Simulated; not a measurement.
**A plane-wave run on SrTl**

The input, for the program (plane waves, PAW):

```yaml
crystal:
  lattice:
    - [3.872614, 0.0, 0.0]
    - [0.0, 3.872614, 0.0]
    - [0.0, 0.0, 3.872614]
  atoms:
    - { symbol: Sr, position: [0.0, 0.0, 0.0] }
    - { symbol: Tl, position: [0.5, 0.5, 0.5] }
  symmetry: { tolerance: 0.0003 }
kpoints:
  mp_grid: { grid: [9, 9, 9], shift: [0, 0, 0] }
  band_path:
    path:
      - [0.0, 0.0, 0.0]
      - [0.0, 0.5, 0.0]
      - [0.5, 0.5, 0.0]
      - [0.0, 0.0, 0.0]
      - [0.5, 0.5, 0.5]
      - [0.0, 0.5, 0.0]
      - [0.5, 0.5, 0.5]
      - [0.5, 0.5, 0.0]
    npoints: 8
magnetization:
  spin_polarized: false
scf:
  occupations: { method: fermi_dirac, width: 0.0725 }
  lower_state_search: "off"
  max_iter: 200
hamiltonian:
  pseudopotentials: { kind: paw }
  xc: r2scan
basis:
  ecutwfc: 500
  fft_grid_basis: typed
output:
  forces: true
  stress: true
  eigenvalues: true
  bader: true
  populations: true
  elf: true
  write_potential: true
  volumetric_format: npy
  dos:
    e_range: [-12, 8]
    de: 0.05
    projected: { site_lists: { Sr: [Sr], Tl: [Tl] } }
checkpoint:
  read: saved_state
```

The saved state is an earlier solution for the same cell, perhaps on another mesh. 

Output (shortened):

```
Pseudopotentials: kind: paw
Pseudopotential: Sr, paw, valence charge 10, recommended cutoff 500 eV (meta_gga), Sr.paw
Pseudopotential: Tl, paw, valence charge 13, recommended cutoff 500 eV (meta_gga), Tl.paw
Functional definition: r2SCAN
  exchange = r2scan_x(k0 = k0, k1 = k1, a1 = a1)
  correlation = r2scan_c
Crystal: 2 atoms, lattice volume = 58.078 Å³
Basis set: ecut = 500 eV, 1419 PW (Γ), exchange–correlation on 120×120×120 points (64 copies of the dense FFT grid, shifted against one another)
Bands: 16, of which v1, the nominal top of the filled ones, is band 12 counted from 1 (11 counted from 0)
Symmetry: 48 space group operations
Space group: Pm-3m (ITA 221), of the structure as read, at distance tolerance 1.2e-3 Å
k-points: 35 of 729
Initial density: read from a saved state, or passed on in memory by an earlier SCF of this step, an earlier step, the calling program or the single point that the run made first
Functional: x = r2scan, c = r2scan; τ floored in thin density (d = 2e-4 eV/Å³)
Free energy (F): -15014.5909 eV
Harris-Foulkes:  -15014.5909 eV  (|F-HF|=3.58e-8)
Internal energy: -15014.5739 eV  (E = F + TS)
E sigma→0 (E₀):  -15014.5824 eV
Entropy (-TS):   -0.0171 eV (-8.533 meV/atom)
Fermi energy:    10.5534 eV
--- Per-component energies (eV) ---
  E_band       = -80.2532
  E_kinetic    = 583.8500
  E_local      = -1493.5834  (includes V_loc(G=0)·N_el)
  E_nonlocal   = 517.9257
  E_hartree    = 474.5061
  E_xc         = -382.9338
  E_vxc        = -336.0741  (∫ρ·V_xc dr)
  E_paw        = -12908.6155  (= ΣΔE_a)
  E_vpaw       = -323.1070  (= ΣTr[D̂ρ^β])
  E_aug_tail   = 0.0000  (compensation charges beyond the density's cutoff)
  E_vtau       = 21.7299  (kinetic-family band-sum trace: ∫τ·v_τ [+ j·A + Jᵃ·Aᵃ] dr)
  E_ewald      = -1806.6168
  E_core_change = 0.8937  (= ΣΔE_core)
  E_smearing   = -0.0171  (= −TS)
--- Forces (eV/Å), atoms counted from 1 ---
  atom   1  Sr     0.0000     0.0000     0.0000
  atom   2  Tl     0.0000     0.0000     0.0000
--- Stress (GPa, compression-positive) ---
        6.1156       0.0000       0.0000
        0.0000       6.1156       0.0000
        0.0000       0.0000       6.1156
  P = ⅓ Tr σ = 6.1156 GPa (61.156 kbar)
--- Löwdin populations: 2 sites ---
  site symbol       q [e]
     0     Sr      8.2973
     1     Tl     14.4730
  spilling = 0.0100 (of n_electrons = 23.0000)
--- Bader charges: 2 sites ---
  site symbol  charge [e]  shift [e]
     0     Sr      1.2512     0.0000
     1     Tl     -1.2512     0.0000
```

Origin: a known structure type with other elements, at an estimated volume, so it need not be a known compound.

Time and hardware: the run behind this (2 atoms in its input) took 16 s (wall time) on one thread (processor not recorded). The program was a development build.
